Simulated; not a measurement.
ZrRh:
```yaml
crystal:
  lattice:
    - [3.29375, 0.00000, 0.00000]
    - [0.00000, 3.29375, 0.00000]
    - [0.00000, 0.00000, 3.29375]
  atoms:
    - { symbol: Rh, position: [0.00000, 0.00000, 0.00000] }
    - { symbol: Zr, position: [0.50000, 0.50000, 0.50000] }
```

Relaxed with PBE. Special points in fractions of this cell's reciprocal vectors: Γ (0.000, 0.000, 0.000); X (0.000, 0.500, 0.000); M (0.500, 0.500, 0.000); R (0.500, 0.500, 0.500).

Task: List the band energies nearest the Fermi level at these points for PBE in a plane-wave PAW code.

Result: In eV from the Fermi level; about four levels below and three above (degenerate sets whole), none deeper than 8.9 eV; points with the same levels are listed once.

| k | below | above |
|---|---|---|
| Γ | -4.92 -4.92 -2.33 -2.33 -2.33 | 1.04 1.04 4.09 4.09 4.09 |
| X | -2.43 -2.43 -1.82 -1.20 | 0.15 0.79 0.79 |
| M | -3.52 -3.52 -1.03 -0.30 | 1.12 1.12 1.68 |
| R | -2.16 -2.16 -2.16 -0.98 -0.98 | 4.67 4.67 5.49 |

Space group Pm-3m (CsCl type). The workflow started from an entry of the Crystallography Open Database (COD), which files this formula under 2 space groups. Whether it is the stable phase at ambient conditions was not checked. Symmetry was held in the PBE relaxation; its stability against distortions is not shown here. No spin polarisation was allowed. Spin–orbit coupling is left out wherever it is not named.

Potentials: the later of the program's two PAW sets.
